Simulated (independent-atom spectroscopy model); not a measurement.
# Simulated characterisation of SrAlGe

Density 4.068 g/cm³ (from a DFT-relaxed cell); formula mass 187 g/mol; mass fractions Sr 46.8 %, Al 14.4 %, Ge 38.8 %.

**Photon attenuation.** Calculated by the mixture rule from the Elam, Ravel and Sieber tables (narrow beam).

```csv
hν (keV),μ/ρ (cm²/g),half-value layer (mm),photo (%),coherent (%),incoherent (%)
2.4,2110,0.000808,99.8,0.2,0.0
5,313.7,0.00543,99.0,1.0,0.0
8.048,86.38,0.0197,97.5,2.4,0.1
10,47.66,0.0358,96.4,3.5,0.2
17.48,66.52,0.0256,98.6,1.2,0.1
24,28.72,0.0593,97.7,1.9,0.4
59.54,2.378,0.716,89.3,5.4,5.3
100,0.6314,2.70,72.4,8.2,19.3
150,0.2742,6.21,49.6,9.1,41.3
356,0.1032,16.5,10.6,4.7,84.7
```

**Photoelectron survey.** Simulated without chemical shifts from Dirac-Slater cross sections, dipole angular factors and TPP-2M paths; analyser transmission is flat. The TPP-2M gap parameter is set to 0, which shortens the paths if the solid is an insulator. At this photon energy non-dipole terms are ignored and TPP-2M is extrapolated. Listed are full shells bound by more than 14 eV, with kinetic energy above 150 eV and area above 1 % of the strongest (a doublet is listed only if both partners pass the cuts on binding and kinetic energy, and then whole if its stronger partner passes 1 %); Auger lines and the 2s levels of N, O and F are left out, and shallow levels are bands in real solids.

Conditions: photon energy 5414.7 eV, 54.7° between source and analyser.

| binding energy (eV) | assignment | relative intensity |
| --- | --- | --- |
| 20.1 | Sr 4p3/2 | 2.3 |
| 21.6 | Sr 4p1/2 | 1.2 |
| 38.9 | Sr 4s | 2.5 |
| 117.8 | Al 2s | 3.0 |
| 120.8 | Ge 3p3/2 | 8.1 |
| 124.9 | Ge 3p1/2 | 4.4 |
| 134.2 | Sr 3d5/2 | 3.3 |
| 136.0 | Sr 3d3/2 | 2.3 |
| 180.1 | Ge 3s | 9.7 |
| 270.0 | Sr 3p3/2 | 18.8 |
| 280.3 | Sr 3p1/2 | 10.3 |
| 358.7 | Sr 3s | 16.3 |
| 1217.0 | Ge 2p3/2 | 53.1 |
| 1248.1 | Ge 2p1/2 | 28.6 |
| 1414.6 | Ge 2s | 50.5 |
| 1559.0 | Al 1s | 39.1 |
| 1940.0 | Sr 2p3/2 | 100.0 |
| 2007.0 | Sr 2p1/2 | 54.0 |
| 2216.0 | Sr 2s | 64.0 |

**Electron mean free paths.** Computed with TPP-2M (inelastic) and free-atom Dirac partial waves (elastic, transport); the effective attenuation length for overlayers is L = λ(1 − 0.738 ω) with albedo ω = λ/(λ + λ_tr). The TPP-2M gap parameter is set to 0, which shortens the paths if the solid is an insulator. Both formulas are extrapolated above 2 keV.

TPP-2M valence count per formula unit: 9; free-electron plasmon energy 12.7 eV.

| energy (eV) | inelastic λ (nm) | elastic (nm) | transport (nm) | albedo | attenuation length (nm) |
| --- | --- | --- | --- | --- | --- |
| 100 | 0.574 | 0.345 | 1.27 | 0.311 | 0.443 |
| 1200 | 2.94 | 1.43 | 10.7 | 0.216 | 2.47 |
| 1400 | 3.32 | 1.58 | 13.1 | 0.202 | 2.82 |
| 1800 | 4.05 | 1.85 | 18.4 | 0.180 | 3.51 |
| 2270 | 4.88 | 2.14 | 25.5 | 0.161 | 4.30 |
| 5000 | 9.36 | 3.65 | 82.2 | 0.102 | 8.65 |
| 8000 | 13.9 | 5.12 | 172 | 0.075 | 13.1 |
| 10000 | 16.8 | 6.01 | 244 | 0.064 | 16.0 |

**Electron-excited X-ray lines.** Calculated thin-foil intensities (RBEB ionisation, xraylib yields and rates) for an ideal detector. Only a fixed set of main lines is modelled (Kα, Kβ; from Sc Lℓ, Lη, Lα, Lβ1-4,6,15, Lγ1-3; from Gd Mα and Mβ, which are rough), and Siegbahn partners within 80 eV are merged at their weighted mean. Lines under 0.5 % are left out.

Conditions: 200 keV beam, spectrum up to 20 keV.

Peaks as energy (keV) (assignment, relative intensity): 1.037 (Ge Lℓ, 4.7), 1.068 (Ge Lη, 1.8), 1.188 (Ge Lα1,2, 96.1), 1.219 (Ge Lβ1, 40.6), 1.291 (Ge Lβ3,4, 5.3), 1.487 (Al Kα1,2, 77.9), 1.554 (Al Kβ1,3, 1.0), 1.582 (Sr Lℓ, 4.0), 1.649 (Sr Lη, 1.5), 1.806 (Sr Lα1,2, 100.0), 1.872 (Sr Lβ1, 42.9), 1.902 (Sr Lβ6, 0.59), 1.943 (Sr Lβ3,4, 5.9), 2.196 (Sr Lγ2,3, 0.75), 9.876 (Ge Kα1,2, 80.7), 10.980 (Ge Kβ1,3, 11.6), 14.142 (Sr Kα1,2, 58.5), 15.832 (Sr Kβ1,3, 9.3), 16.085 (Sr Kβ2, 1.2).
